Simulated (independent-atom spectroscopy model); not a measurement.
**Neutron scattering length density of EuInPt**

Material: EuInPt, density 10.873 g/cm³ (from a DFT-relaxed cell). Calculated from tabulated bound coherent scattering lengths (real part) and cross sections, with absorption scaled as 1/v; nuclear scattering only. The compound holds a resonant absorber, so the scattering length and the 1/v rule are uncertain.

Input settings:

```yaml
task: "neutron"
elements: ["Eu", "In", "Pt"]
counts: [1, 1, 1]
density: 10.873   # g/cm^3
wavelength: 1.798   # A
hydrogen: "none present"
```

Wavelength 1.798 Å.

| Quantity | Value |
| --- | --- |
| Scattering length density | 2.69 × 10⁻⁶ Å⁻² |
| Absorption coefficient | 67.1 cm⁻¹ |
| Incoherent coefficient | 0.0449 cm⁻¹ |
| N × coherent cross section (no crystal structure) | 0.287 cm⁻¹ |
| 1/e length, absorption and incoherent | 0.149 mm |
| X-ray scattering length density at Cu Kα (rₑNΣf₁, Henke) | 70.7 × 10⁻⁶ Å⁻² |
